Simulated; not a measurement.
The relaxed structure here is a generated cell of TaAs: the first start was made by placing the elements on the sites of a structure type, and the end was not matched to a known phase here, so it may be hypothetical. Known forms of TaAs include space group No. 109.

The end point of a relaxation of TaAs. Space group Pnma (No. 62), AFLOW prototype AB_oP8_62_c_c (B31, as in MnP). The numbers are results of r2SCAN (plane waves to 500 eV, PAW, scalar-relativistic), not measurements.

```xyz
8
Lattice="6.2567 0.0000 0.0000 0.0000 3.5089 0.0000 0.0000 0.0000 6.4793" Properties=species:S:1:pos:R:3 pbc="T T T"
Ta     0.0397     0.8772     1.1869
Ta     3.1681     0.8772     2.0528
Ta     6.2170     2.6316     5.2924
Ta     3.0886     2.6316     4.4265
As     1.2290     0.8772     3.7359
As     4.3574     0.8772     5.9830
As     5.0277     2.6316     2.7434
As     1.8993     2.6316     0.4963
```

| Item | Value |
|---|---|
| Volume per atom | 17.78 Å³ |
| Band gap | no gap (metallic) |
| Density of states at the Fermi level | about 0.38 states/eV/atom (0.05 eV Fermi–Dirac broadening, 8×13×7 k-mesh) |
| Shortest distances | As–Ta 2.57 Å; Ta–Ta 2.95 Å; As–As 3.18 Å |
| k-mesh | 8×13×7 |

Band energies at high-symmetry points (eV from the Fermi level; labels of this space group; no spin-orbit coupling), from −5 eV up to 3.2 eV:

```csv
point,energies
Γ,-5.00 -4.64 -4.50 -3.46 -3.37 -3.09 -2.64 -2.18 -1.87 -1.61 -0.55 -0.54 -0.49 -0.17 -0.04 0.74 0.92 1.54 1.86 2.06 2.16 2.57 2.67 3.07
X,-3.68 -3.68 -3.13 -3.13 -2.57 -2.57 -2.02 -2.02 -1.49 -1.49 0.14 0.14 0.47 0.47 1.09 1.09 2.64 2.64 2.82 2.82
S,-4.20 -4.20 -4.20 -4.20 -3.44 -3.44 -3.44 -3.44 -1.49 -1.49 -1.49 -1.49 2.21 2.21 2.21 2.21 3.06 3.06 3.06 3.06
Y,-3.75 -3.75 -2.93 -2.93 -2.91 -2.91 -1.64 -1.64 -1.00 -1.00 0.86 0.86 1.21 1.21 2.81 2.81
Z,-4.71 -4.71 -4.07 -4.07 -3.16 -3.16 -2.40 -2.40 -1.97 -1.97 -1.46 -1.46 -0.37 -0.37 -0.24 -0.24 1.32 1.32 1.94 1.94 2.82 2.82
U,-4.18 -4.18 -2.92 -2.92 -2.30 -2.30 -2.05 -2.05 -1.82 -1.82 0.11 0.11 0.13 0.13 1.55 1.55 1.73 1.73 2.71 2.71
R,-3.66 -3.66 -3.66 -3.66 -3.36 -3.36 -3.36 -3.36 -1.14 -1.14 -1.14 -1.14 1.72 1.72 1.72 1.72 2.90 2.90 2.90 2.90
T,-4.07 -4.07 -3.78 -3.78 -3.27 -3.27 -2.95 -2.95 -1.99 -1.99 -0.92 -0.92 1.27 1.27 1.69 1.69 2.94 2.94 3.13 3.13
```

No spin polarisation in the result.

The run could not lose the symmetry of its start; a randomly shaken copy of 8 atoms returns to this structure.
